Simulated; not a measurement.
Na (bcc (W type), space group No. 229) at seven volumes, PBEsol in a plane-wave PAW code, scaled uniformly. One row is withheld.

```json
[
 {"V (Å³/atom)": "33.025", "P (GPa)": "0.88"},
 {"V (Å³/atom)": "34.113", "P (GPa)": "0.55"},
 {"V (Å³/atom)": "35.202", "P (GPa)": "?"},
 {"V (Å³/atom)": "36.291", "P (GPa)": "0.00"},
 {"V (Å³/atom)": "37.380", "P (GPa)": "-0.22"},
 {"V (Å³/atom)": "38.468", "P (GPa)": "-0.41"},
 {"V (Å³/atom)": "39.557", "P (GPa)": "-0.58"}
]
```

Question: Fit the shown pressures and predict the withheld one.

Answer: P = (3/2)B₀(x^(7/2) − x^(5/2))[1 + (3/4)(B′ − 4)(x − 1)] with x = (V₀/V)^(2/3). Least squares on the six rows gives V₀ = 36.300 Å³/atom, B₀ = 7.9 GPa, B′ = 3.58. At V = 35.202, x = 1.0207 and P = 0.26 GPa. The run itself gave 0.25 GPa.

Space group Im-3m (bcc (W type)). Symmetry was held in the PBEsol relaxation; phonons on a q-mesh show no instability.

Potentials: the earlier of the program's two PAW sets. The files were generated under PBE; for other functionals the program regenerates the frozen cores, and for LDA and PBEsol the local potential too.
